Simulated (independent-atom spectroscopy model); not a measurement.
Model calculation of the angle-resolved photoelectron peak ratio of a uniform film on a substrate, with effective attenuation lengths from TPP-2M inelastic mean free paths (nominal band gaps) corrected for elastic scattering by the single-scattering albedo, Dirac-Hartree-Slater cross sections, magic-angle geometry in the dipole approximation. Angles are from the surface normal. Film SrTiO₃ (4.73 g/cm³) on MgO (3.58 g/cm³), photon energy 1253.6 eV, peaks Ti 2p3/2 (film) and Mg 2s (substrate).

Attenuation lengths: 1.41 nm for the film peak in the film, 1.94 nm for the substrate peak in the film and 2.41 nm in the substrate.

Question: The model is R = R∞·[1 − exp(−d/(L_f cos θ))]/exp(−d/(L_s cos θ)), with L_f and L_s the lengths of the film and substrate peaks in the film, and R∞ = 1.641 the ratio of the two bulk signals. How thick is the film?

| emission angle (°) | film/substrate ratio |
| --- | --- |
| 0 | 3.23 |
| 10 | 3.30 |
| 20 | 3.54 |
| 30 | 4.01 |
| 40 | 4.87 |
| 45 | 5.57 |
| 50 | 6.59 |
| 55 | 8.17 |

Answer: d = 1.9 nm. At normal emission 1 − exp(−d/L_f) = 0.739 and exp(−d/L_s) = 0.376, which gives R ≈ 3.23.
